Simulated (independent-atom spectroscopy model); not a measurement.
# MgAlCrS₄: microprobe k-ratios

Material: MgAlCrS₄, density 2.873 g/cm³ (from a DFT-relaxed cell). Simulated microprobe data: single-scattering Monte Carlo (8000 tracks, Dirac elastic cross sections, Joy-Luo stopping), k-ratios against notional pure-element standards, absorption on the way out, no fluorescence or Coster-Kronig feeding. H to Be give no line.

Beam 25 keV at normal incidence, take-off angle 40°.

```
 line  mass share (%)  k-ratio  k / mass fraction  escaping fraction  mean depth (nm)
Mg Kα            10.5   0.0567               0.54               0.36             1600
Al Kα            11.6   0.0638               0.55               0.41             1600
Cr Kα            22.5    0.192               0.86               0.89             1300
 S Kα            55.4    0.444               0.80               0.66             1500
```

Run: 1.3 s of CPU time on 1 thread of Intel(R) Xeon(R) Processor @ 2.60GHz (shared host), peak memory 0.87 GiB. The time includes the standards where they had not yet been cached.
